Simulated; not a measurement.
IrRu from its elements: all-electron against pseudopotential results

```yaml
crystal:
  lattice:
    - [1.35606, 0.78292, 4.43922]
    - [-1.35606, 0.78292, 4.43922]
    - [0.00000, -1.56585, 4.43922]
  atoms:
    - { symbol: Ru, position: [0.50000, 0.50000, 0.50000] }
    - { symbol: Ir, position: [0.00000, 0.00000, 0.00000] }
```

The cell comes from a relaxation on PAW files under the same functional, begun from a database entry that needn't be the ground state.

Level of theory: DFT with PBE, scalar-relativistic, in the program; a Γ-centred 18×18×18 k mesh, Fermi–Dirac smearing of 0.05 eV, no spin polarisation. LAPW: all electrons, basis error target 0.5 meV/atom; PAW: frozen-core files, cutoff 420 eV; norm-conserving: pseudopotentials, cutoff 1143 eV.

The elements are taken as Ir fcc, Ru hcp, each relaxed on PAW files under the same functional and computed by the same method as the compound; zero-point and thermal terms are left out.

Spin–orbit coupling is left out, which matters for the heavy atoms. The norm-conserving files are those that the library serves for this functional.

Question: What is the formation energy by LAPW, and how far do the other methods lie from it?

Answer: -0.009 eV/atom; PAW -0.2 meV/atom; norm-conserving -0.1 meV/atom. The compound is bound against these elements; other compounds of the system weren't compared.

Question: Give the LAPW value for one formula unit in kJ/mol.

Answer: -0.009 eV/atom × 2 atoms × 96.485 kJ/(mol·eV) = -1.7 kJ/mol, at zero temperature and without zero-point motion.

Question: How does the cell move when LAPW relaxes it further?

Answer: The volume goes from 14.139 to 14.136 Å³/atom (-0.02 %).

Cost: 4 timed runs behind this (inputs of 2 atoms) took 11 s to 9 min of wall time each, on 2 threads of Arm Neoverse V1. Launch command: `dft run input.yaml --threads 2 --pin off --max-ram 5120MiB --backend cpu --events-out ev --progress --plain --runs-dir out`. The hosts were shared with other jobs. The program was a development build.
